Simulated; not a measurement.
A relaxed structure of SnSe. Space group P4/nmm (No. 129). Computed with r2SCAN (plane waves to 500 eV, PAW, scalar-relativistic).

```cif
data_Se2Sn2
_chemical_formula_sum 'Se2 Sn2'
_space_group_name_H-M_alt 'P 1'
_space_group_IT_number 1
_cell_length_a 4.20365
_cell_length_b 4.20365
_cell_length_c 6.09397
_cell_angle_alpha 90.000
_cell_angle_beta 90.000
_cell_angle_gamma 90.000
loop_
_space_group_symop_operation_xyz
  'x, y, z'
loop_
_atom_site_label
_atom_site_type_symbol
_atom_site_fract_x
_atom_site_fract_y
_atom_site_fract_z
_atom_site_occupancy
Se1 Se 0.00000 0.50000 0.97366 1
Se2 Se 0.50000 0.00000 0.02634 1
Sn1 Sn 0.00000 0.50000 0.54292 1
Sn2 Sn 0.50000 0.00000 0.45708 1
```

- Volume per atom: 26.92 Å³
- Band gap: zero (metallic)
- Density of states at the Fermi level: about 0.37 states/eV/atom (0.05 eV Fermi–Dirac broadening, 11×11×8 k-mesh)
- Shortest distances: Se–Sn 2.62 Å; Se–Se 2.99 Å; Sn–Sn 3.02 Å
- k-mesh: 11×11×8

Band energies at high-symmetry points (eV from the Fermi level; labels of this space group; no spin-orbit coupling), from −5 eV up to 2.7 eV:

| point | energies |
|---|---|
| Γ | -4.30 -4.30 -2.67 -1.69 -0.83 -0.83 0.97 0.97 |
| X | -4.69 -4.69 -2.35 -2.35 -1.96 -1.96 1.83 1.83 |
| M | -3.82 -3.82 -3.36 -3.36 1.34 1.34 |
| Z | -4.66 -4.11 -4.11 -3.18 -1.49 -1.49 -0.67 1.32 1.32 1.38 |
| R | -2.65 -2.65 -2.25 -2.25 -2.00 -2.00 1.40 1.40 1.43 1.43 |
| A | -4.16 -4.16 -1.58 -1.58 2.10 2.10 2.20 2.20 |

No spin polarisation in the result.

It was reached from a disturbed copy of a P6/mmm (No. 191) cell, against which it lies -0.21 eV/atom.

The first start was generated by a random draw of sites in a space group. Materials Project lists a structure of SnSe in the same space group, P4/nmm (No. 129); the sites were not compared with it, nor with measured phases. Known forms of SnSe include space group No. 62.
